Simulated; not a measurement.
Each is relaxed and computed with r²SCAN (plane waves, PAW). Which is the only one with a gap?
A. CrAuS2, R-3m (Au on 3a, Cr on 3b, S on 6c)
B. YSi2Au2, I4/mmm (Y on 2a, Si on 4e, Au on 4d)
C. Cr2Rh2C, R-3m (Cr on 6c, Rh on 6c, C on 3a)
D. Ti2HC, R-3m (Ti on 6c, H on 3a, C on 3b)

A, CrAuS2, R-3m (Au on 3a, Cr on 3b, S on 6c). CrAuS2: gap 1.11 eV (indirect); Cr2Rh2C: metal; YSi2Au2: metal; Ti2HC: metal. Spin orders computed, not proven ground states: CrAuS2, R-3m (Au on 3a, Cr on 3b, S on 6c) ferromagnetic. Standing as an ambient phase not checked: CrAuS2, R-3m (Au on 3a, Cr on 3b, S on 6c); Cr2Rh2C, R-3m (Cr on 6c, Rh on 6c, C on 3a); YSi2Au2, I4/mmm (Y on 2a, Si on 4e, Au on 4d); Ti2HC, R-3m (Ti on 6c, H on 3a, C on 3b). All cells were relaxed under the symmetry of their starts (and spin orders); stability against distortions was not tested throughout. Rows with no word on spin ran without spin polarisation. Spin–orbit coupling is left out wherever it is not named.

Potentials: the later of the program's two PAW sets.
